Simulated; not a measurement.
SnO$_{2}$:
```yaml
crystal:
  lattice:
    - [4.72016, 0.00000, 0.00000]
    - [0.00000, 4.72016, 0.00000]
    - [0.00000, 0.00000, 3.18872]
  atoms:
    - { symbol: Sn, position: [0.50000, 0.50000, 0.50000] }
    - { symbol: Sn, position: [0.00000, 0.00000, 0.00000] }
    - { symbol: O, position: [0.19393, 0.80607, 0.50000] }
    - { symbol: O, position: [0.80607, 0.19393, 0.50000] }
    - { symbol: O, position: [0.69393, 0.69393, 0.00000] }
    - { symbol: O, position: [0.30607, 0.30607, 0.00000] }
```

Cartesian axes are those of the cell as given.

Question: Give the high-frequency dielectric tensor and the Born effective charge tensors of the independent atoms from DFPT, LDA (plane waves, PAW).

Answer: 
ε∞:
```
4.43  0.00  0.00
0.00  4.43  0.00
0.00  0.00  4.76
```
Z* of atom 1 (Sn), rows: field, columns: displacement, in e:
```
 4.12  -0.45   0.00
-0.45   4.12   0.00
 0.00   0.00   4.53
```
Z* of atom 3 (O), rows: field, columns: displacement, in e:
```
-2.06   0.73   0.00
 0.73  -2.06   0.00
 0.00   0.00  -2.27
```

Space group P4_2/mnm (rutile). Symmetry was held in the LDA relaxation. Scalar-relativistic: spin–orbit coupling is off unless named, which matters more the heavier the elements.

Potentials: the earlier of the program's two PAW sets. The files were generated under PBE; for other functionals the program regenerates the frozen cores, and for LDA and PBEsol the local potential too.
